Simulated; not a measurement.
HgS (zinc blende)

```yaml
crystal:
  lattice:
    - [0.00000, 2.96417, 2.96417]
    - [2.96417, 0.00000, 2.96417]
    - [2.96417, 2.96417, 0.00000]
  atoms:
    - { symbol: S, position: [0.75000, 0.75000, 0.75000] }
    - { symbol: Hg, position: [0.00000, 0.00000, 0.00000] }
```

In each cell atom 2 (Hg, nearest neighbour S at 2.567 Å; its periodic images, 4.2 Å or more away, move with it) moves by s·(1.000, 0.000, 0.000) (along Cartesian x), the rest being held.

Calculation: r2SCAN (plane waves to 500 eV, PAW, scalar-relativistic). k mesh 8×8×8 (Γ-centred), Fermi-Dirac smearing 0.05 eV. Energies are smeared free energies. With partly filled bands, energies and forces of such displacements shift with the k mesh and the smearing. At this level the bands of HgS touch or barely overlap. HgS was relaxed with its symmetry unable to fall. Spin-orbit coupling is left out, though Hg is heavy. The zero of ΔE is the undisplaced structure. The last digit holds for this mesh only.

```json
[
 {"s (Å)": "-0.770", "ΔE (meV/cell)": "671.0"},
 {"s (Å)": "-0.616", "ΔE (meV/cell)": "426.6"},
 {"s (Å)": "-0.462", "ΔE (meV/cell)": "244.3"},
 {"s (Å)": "-0.308", "ΔE (meV/cell)": "withheld"},
 {"s (Å)": "-0.154", "ΔE (meV/cell)": "29.5"},
 {"s (Å)": "0.000", "ΔE (meV/cell)": "0.0"},
 {"s (Å)": "0.154", "ΔE (meV/cell)": "29.5"},
 {"s (Å)": "0.308", "ΔE (meV/cell)": "withheld"},
 {"s (Å)": "0.462", "ΔE (meV/cell)": "244.3"},
 {"s (Å)": "0.616", "ΔE (meV/cell)": "426.6"},
 {"s (Å)": "0.770", "ΔE (meV/cell)": "671.0"}
]
```

### Question
Fit an even polynomial form (powers 2, 4, 6) to the given rows and predict ΔE at s = 0.308.

### Answer
Least squares on the 9 given rows: ΔE = (1212)·s² + (-405.3)·s⁴ + (455.6)·s⁶, in meV/cell with s in Å; root-mean-square residual 0.50 meV/cell. At 0.308 the fit gives 111.7 meV/cell; the calculation gives 113.0 meV/cell, so the interpolation is off by -1.3 (-1.2 %). The quadratic term alone would give 115.0 meV/cell.

(For displaced atoms, the force is minus the slope of the energy, and its curvature is a force constant, which sets phonon frequencies.)
